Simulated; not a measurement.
Polymorphs of Ag, each relaxed with PBEsol in a plane-wave PAW code:

A: cubic Laves (MgCu2 type, Ag on all sites; Fd-3m), a = 7.5427 Å, b = 7.5427 Å, c = 7.5427 Å, α = 90.00°, β = 90.00°, γ = 90.00°

B: fcc (Cu type) (Fm-3m), a = b = c = 4.053 Å, α = β = γ = 90.00°

C: simple hexagonal (P6/mmm), a = b = 2.7804 Å, c = 2.7048 Å, α = β = 90.00°, γ = 120.00°

D: diamond (Fd-3m), a = b = c = 6.041 Å, α = β = γ = 90.00°

E: β-Sn type (I4_1/amd), a = b = 5.199 Å, c = 2.724 Å, α = β = γ = 90.00°

F: Frank–Kasper Z phase (Zr4Al3 type, Ag on all sites; P6/mmm), a = 5.2637 Å, b = 5.2637 Å, c = 5.1385 Å, α = 90.00°, β = 90.00°, γ = 120.00°

Q: Put the candidates in order of energy per atom at 0 K, lowest first, for PBEsol.

A: B (+0 meV/atom), F (+153 meV/atom), A (+179 meV/atom), C (+218 meV/atom), E (+285 meV/atom), D (+984 meV/atom)

Typed or built starts, not in the databases checked: A; C; D; E; F. Not the usual ambient phase: A; C; D; E; F. Unstable at this level: A; C; D; F. All cells were relaxed under the symmetry of their starts (and spin orders); stability against distortions was not tested throughout. Rows with no word on spin ran without spin polarisation. Scalar-relativistic: spin–orbit coupling is off unless named, which matters more the heavier the elements.

Energies hold the estimated change up to a 700 eV cutoff; steps of a few meV lie near the error of the meshes.

Potentials: the earlier of the program's two PAW sets. The files were generated under PBE; for other functionals the program regenerates the frozen cores, and for LDA and PBEsol the local potential too.
